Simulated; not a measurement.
## Property card for GdMg

GdMg:
```cif
data_GdMg
_chemical_formula_sum 'Gd1 Mg1'
_space_group_name_H-M_alt 'P 1'
_space_group_IT_number 1
_cell_length_a 3.83468
_cell_length_b 3.83468
_cell_length_c 3.83468
_cell_angle_alpha 90.000
_cell_angle_beta 90.000
_cell_angle_gamma 90.000
loop_
_space_group_symop_operation_xyz
  'x, y, z'
loop_
_atom_site_label
_atom_site_type_symbol
_atom_site_fract_x
_atom_site_fract_y
_atom_site_fract_z
_atom_site_occupancy
Gd1 Gd 0.50000 0.50000 0.50000 1
Mg1 Mg 0.00000 0.00000 0.00000 1
```
The run started spin-polarised and ended ferromagnetic.

Space group Pm-3m (No. 221), CsCl type; conventional cell a = b = c = 3.835 Å, α = β = γ = 90.00°.

Method: r²SCAN (plane waves, PAW). Geometry: relaxed at this level of theory. Other levels are named where they apply.

**Cell and energy**

```json
{
 "volume_per_atom": "28.19 Å³",
 "density": "5.35 g/cm³",
 "Formation energy from the elements (no fitted shifts)": "-8.5 kJ/mol-atom"
}
```

**Electronic structure**

```json
{
 "electronic_character": "metallic (no gap)",
 "Density of states at the Fermi level": "0.62 states/eV per atom (mean over ±0.08 eV)"
}
```

**Magnetism**

```json
{
 "magnetic_order": "ferromagnetic",
 "net_moment": "3.97 μB per atom"
}
```

The first step of the workflow began from a Materials Project structure, measured or hypothetical; the Crystallography Open Database files this formula in space group No. 221, but the cells were not matched. Its standing as an ambient phase is unchecked. The cell was relaxed with r²SCAN under the symmetry of its start; whether a distortion lowers the energy is not shown. The final state is ferromagnetic, chosen from 3 collinear starts compared on coarse meshes (ties went to the first, and starts can fall back to one state), not a proven ground state. Caveat: open 4f shells can settle in a state that is not the lowest. Other orbital occupations within this spin state were not tried. No Hubbard U is applied. The references are the lowest solids computed at this level, not always the standard phases. Spin–orbit coupling is left out wherever it is not named.

Potentials: the later of the program's two PAW sets.
